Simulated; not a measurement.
A run. Input:

Input:
```yaml
crystal:
  lattice:
    - [3.1176185398, 0.0, 0.0]
    - [-1.5588092699, 2.6999368547, 0.0]
    - [0.0, 0.0, 7.6141305441]
  atoms:
    - { symbol: Nb, position: [0.3333333333, 0.6666666667, 0.7052057066] }
    - { symbol: Nb, position: [0.3333333333, 0.6666666667, 0.2947942934] }
    - { symbol: Al, position: [0.0, 0.0, 0.0] }
    - { symbol: B, position: [0.0, 0.0, 0.5] }
    - { symbol: B, position: [0.6666666667, 0.3333333333, 0.5] }
kpoints:
  mp_grid: { grid: [15, 15, 6] }
basis: { xc_grid: 2 }
hamiltonian:
  xc: pbe
  pseudopotentials: { paw: { folder: ./paw }, kind: paw }
scf:
  occupations: { method: gaussian, width: 0.05 }
relax:
  f_tol: 0.01
  max_steps: 60
  cell: { stress_tol: 0.015 }
output: { eigenvalues: true }
```

Output (shortened):

```
Pseudopotential: Nb, paw, valence charge 13
Pseudopotential: Al, paw, valence charge 3
Pseudopotential: B, paw, valence charge 3
Functional definition: PBE
Crystal: 5 atoms, lattice volume = 64.091 Å³
Basis set: ecut = 420 eV, 1249 PW (Γ), exchange–correlation on 48×48×108 points (8 copies of the dense FFT grid, shifted against one another)
Bands: 23, of which v1, the nominal top of the filled ones, is band 18 counted from 1 (17 counted from 0)
Symmetry: 12 space group operations
Space group: P-6m2 (ITA 187), of the structure as read, at distance tolerance 4.0e-5 Å
k-points: 108 of 1350 (time reversal used)
SCF 1 converged in 8 iterations: F = -9957.171970 eV  dr2 = 2.67e-8
relax step   1: F+E_penalty+E_count = -9957.17196951 eV  Δ(F+E_penalty+E_count) = +0.000e0 eV  max|allowed force component| = 1.835e-1 eV/Å  Δτ_max = 0.0000 Å  P = -0.016 GPa  Ω = 64.091 Å³  (8 SCF iters, dr2 threshold 1.00e-7 eV, accepted)
Crystal: 5 atoms, lattice volume = 63.609 Å³
SCF 2 converged in 6 iterations: F = -9957.172595 eV  dr2 = 2.31e-9
relax step   2: F+E_penalty+E_count = -9957.17259540 eV  Δ(F+E_penalty+E_count) = -6.259e-4 eV  max|allowed force component| = 1.084e-1 eV/Å  Δτ_max = 0.0206 Å  P = +0.593 GPa  Ω = 63.609 Å³  energy of the carried Pulay correction = +2.083e-4 eV  (6 SCF …
Crystal: 5 atoms, lattice volume = 63.927 Å³
SCF 3 converged in 6 iterations: F = -9957.174205 eV  dr2 = 1.48e-9
relax step   3: F+E_penalty+E_count = -9957.17420528 eV  Δ(F+E_penalty+E_count) = -1.610e-3 eV  max|allowed force component| = 4.442e-3 eV/Å  Δτ_max = 0.0089 Å  P = -0.045 GPa  Ω = 63.927 Å³  energy of the carried Pulay correction = +7.078e-5 eV  (6 SCF …
Crystal: 5 atoms, lattice volume = 63.913 Å³
SCF 4 converged in 6 iterations: F = -9957.174216 eV  dr2 = 1.06e-11
relax step   4: F+E_penalty+E_count = -9957.17421646 eV  Δ(F+E_penalty+E_count) = -1.118e-5 eV  max|allowed force component| = 1.683e-3 eV/Å  Δτ_max = 0.0001 Å  P = +0.006 GPa  Ω = 63.913 Å³  energy of the carried Pulay correction = +7.679e-5 eV  (6 SCF …
Crystal: 5 atoms, lattice volume = 63.914 Å³
SCF 5 converged in 6 iterations: F = -9957.174216 eV  dr2 = 4.00e-13
relax step   5: F+E_penalty+E_count = -9957.17421631 eV  Δ(F+E_penalty+E_count) = +1.489e-7 eV  max|allowed force component| = 7.586e-6 eV/Å  Δτ_max = 0.0001 Å  P = +0.000 GPa  Ω = 63.914 Å³  energy of the carried Pulay correction = +7.640e-5 eV  (6 SCF …
Crystal: 5 atoms, lattice volume = 63.914 Å³
SCF 6 converged in 8 iterations: F = -9957.174140 eV  dr2 = 3.45e-16
relax step   6: F+E_penalty+E_count = -9957.17414010 eV  Δ(F+E_penalty+E_count) = +7.621e-5 eV  max|allowed force component| = 3.659e-6 eV/Å  Δτ_max = 0.0000 Å  P = -0.001 GPa  Ω = 63.914 Å³  stress off target by 3.44e-3 GPa  SCF on the basis re-selected at …
SCF converged after 8 iterations
Stability not checked: this state was not tested for a lower state beside it, because too few of the mixer's solves of this state at the end of the SCF gave a …
Free energy (F): -9957.174140 eV
Harris-Foulkes:  -9957.174140 eV  (|F-HF|=1.82e-12)
Internal energy: -9957.172200 eV  (E = F + TS)
E sigma→0 (E₀):  -9957.173170 eV
Entropy (-TS):   -0.001940 eV (-0.388 meV/atom)
Fermi energy:    14.662957 eV
--- Per-component energies (eV) ---
  E_band       = -164.021399
  E_kinetic    = 870.242289
  E_local      = -2217.244606  (includes V_loc(G=0)·N_el)
  E_nonlocal   = 212.761995
  E_hartree    = 862.060783
  E_xc         = -437.070271
  E_vxc        = -510.814874  (∫ρ·V_xc dr)
  E_paw        = -6789.616013  (= ΣΔE_a)
  E_vpaw       = -243.087875  (= ΣTr[D̂ρ^β])
  E_aug_tail   = 0.000106  (compensation charges beyond the density's cutoff)
  E_ewald      = -2458.306483
  E_smearing   = -0.001940  (= −TS)
  E_closure    = 0.000000  (closes the sum)
  Σ components = -9957.174140   (vs F -9957.174140, Δ=0.00e0)
--- Forces (eV/Å), atoms counted from 1 ---
  atom   1  Nb     0.00000000     0.00000000     0.00000366
  atom   2  Nb     0.00000000     0.00000000    -0.00000366
  atom   3  Al     0.00000000     0.00000000     0.00000000
  atom   4  B      0.00000000     0.00000000     0.00000000
  atom   5  B      0.00000000     0.00000000     0.00000000
  max |Σ_I F_I| component: 6.01e-17 eV/Å
--- Stress (GPa, compression-positive) ---
       -0.000506       0.000000       0.000000
        0.000000      -0.000506       0.000000
        0.000000       0.000000      -0.003444
  P = ⅓ Tr σ = -0.0015 GPa (-0.015 kbar)
--- Band table (eV; the first three rows and the last of 108) ---
  k-point 0: bands = ["-40.3484", "-40.3263", "-16.7755", "-16.4794", "-16.0810", "-16.0810", "-16.0543", "-16.0543", "2.0692", "6.9650", "7.7734", "11.3954", "11.3954", "11.4745", "13.1746", "14.2246", "14.2246", "14.4998", "14.4998", "15.8996", "16.7377", "16.7377", "17.3012"]
  k-point 1: bands = ["-40.3483", "-40.3263", "-16.7737", "-16.4813", "-16.0810", "-16.0810", "-16.0543", "-16.0543", "2.0822", "6.7206", "8.0964", "11.3677", "11.3962", "11.3962", "13.1537", "14.2377", "14.2377", "14.4932", "14.4932", "15.8594", "16.6956", "16.6956", "17.3155"]
  k-point 2: bands = ["-40.3483", "-40.3264", "-16.7700", "-16.4853", "-16.0808", "-16.0808", "-16.0544", "-16.0544", "2.1088", "6.4202", "8.5883", "11.1136", "11.3979", "11.3979", "13.1214", "14.2646", "14.2646", "14.4800", "14.4800", "15.7829", "16.6126", "16.6126", "17.3442"]
  k-point 107: bands = ["-40.2575", "-40.2369", "-16.6083", "-16.5539", "-16.5497", "-16.5100", "-16.5053", "-16.3614", "5.5043", "5.5054", "7.9111", "11.2893", "11.3861", "11.3974", "12.0254", "12.6351", "12.6743", "13.4142", "16.0464", "17.4996", "17.7594", …
--- Relaxed structure (5 steps of the walk, 5 accepted, 1 SCFs on fresh bases) ---
  F+E_penalty+E_count = -9957.17414010 eV   max|allowed force component| = 3.659e-6 eV/Å   (the final SCF, on the basis selected at the relaxed cell)
  cell:  # Å, volume = 63.9138 Å³
    - [3.1167492914001746, 0.0, 0.0]
    - [-1.5583746457000873, 2.699184063579699, 0.0]
    - [0.0, 0.0, 7.597318299072673]
  atoms:
    - { symbol: Nb, position: [0.33333333333333326, 0.6666666666666665, 0.7067379688085681] }
    - { symbol: Nb, position: [0.33333333333333326, 0.6666666666666665, 0.2932620311914319] }
    - { symbol: Al, position: [-1.4802973661453342e-17, -2.3684757860264052e-17, 0.0] }
    - { symbol: B, position: [-1.4802973661453342e-17, -2.3684757860264052e-17, 0.5] }
    - { symbol: B, position: [0.6666666666666667, 0.33333333333333326, 0.5] }
```

Cost: roughly 2.6 core-minutes on shared cores.

The start of the workflow was typed in or built on a structure type; neither database checked (COD, Materials Project) lists it. Whether it is the stable phase at ambient conditions was not checked. The cell was relaxed with PBE under the symmetry of its start; its stability against distortions is not shown here. No spin polarisation was allowed. Scalar-relativistic: spin–orbit coupling is off unless named, which matters more the heavier the elements.

Potentials: the earlier of the program's two PAW sets.

The program is a plane-wave DFT code.
